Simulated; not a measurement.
PW (CsCl type, Pm-3m), plane-wave PAW PBEsol, all energies at zero smearing, with the estimated change up to a 700 eV cutoff added, with one set of potentials and settings (totals compare only within such a set). Cell of 2 atoms (1 W, 1 P): -10998.080 eV.

| element | reference phase | E (eV/atom) |
|---|---|---|
| W | Im-3m, 1 atoms in the cell | -10257.5790 |
| P | Cmce, 4 atoms in the cell | -740.0363 |

Formation energy per atom, worked out: (-10998.080 − 1×(-10257.5790) − 1×(-740.0363))/2 = -0.233 eV/atom (-22 kJ per mol of atoms), at 0 K, without zero-point energy or fitted corrections.

The cell is a constructed one: a structure type filled with these elements; neither database checked (COD, Materials Project) lists it. COD files the formula under space group No. 62. Its standing as an ambient phase is unchecked. Symmetry was held in the PBEsol relaxation; its stability against distortions is not shown here. No spin polarisation was allowed. The references are the lowest solids computed at this level, not always the standard phases. Spin–orbit coupling is left out wherever it is not named.

Potentials: the earlier of the program's two PAW sets. The files were generated under PBE; for other functionals the program regenerates the frozen cores, and for LDA and PBEsol the local potential too.
